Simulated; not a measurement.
Data:

SbO$_{2}$:
```
SbO2
1.0
    6.11608     2.46300     0.00000
   -6.11608     2.46300     0.00000
   -1.27446     0.00000     5.38097
Sb O
4 8
Direct
  0.71207   0.71207   0.75000
  0.28793   0.28793   0.25000
  0.50000   0.00000   0.00000
  0.00000   0.50000   0.50000
  0.49099   0.67935   0.03435
  0.50901   0.32065   0.96565
  0.67935   0.49099   0.46565
  0.32065   0.50901   0.53435
  0.84622   0.22357   0.80964
  0.15378   0.77643   0.19036
  0.22357   0.84622   0.69036
  0.77643   0.15378   0.30964
```

This is the PBE-relaxed structure. x, y and z are the axes in which the lattice vectors are written.

### Question
All from PBE (plane waves, PAW), unless another level is named. Give the formation energy from the elements (no fitted shifts).

### Answer
-1.29 eV/atom.

### Question
Predict the smallest direct gap on the standard path.

### Answer
2.17 eV.

### Question
And the band gap?

### Answer
2.03 eV (indirect).

### Question
What about the valence-band maximum?

### Answer
off the standard path, at k = (0.036, -0.036, 0.057) in fractions of the reciprocal vectors.

### Question
What about the conduction-band minimum?

### Answer
off the standard path, at k = (0.328, -0.328, 0.021) in fractions of the reciprocal vectors.

Space group C2/c. The first step of the workflow began from a Materials Project structure, measured or hypothetical; the Crystallography Open Database files this formula in space group No. 15, but the cells were not matched. Whether it is the stable phase at ambient conditions was not checked. The cell was relaxed with PBE under the symmetry of its start; its stability against distortions is not shown here. The references are the lowest solids computed at this level, not always the standard phases (solids in place of the gases). Spin–orbit coupling is left out wherever it is not named.

Potentials: the later of the program's two PAW sets.
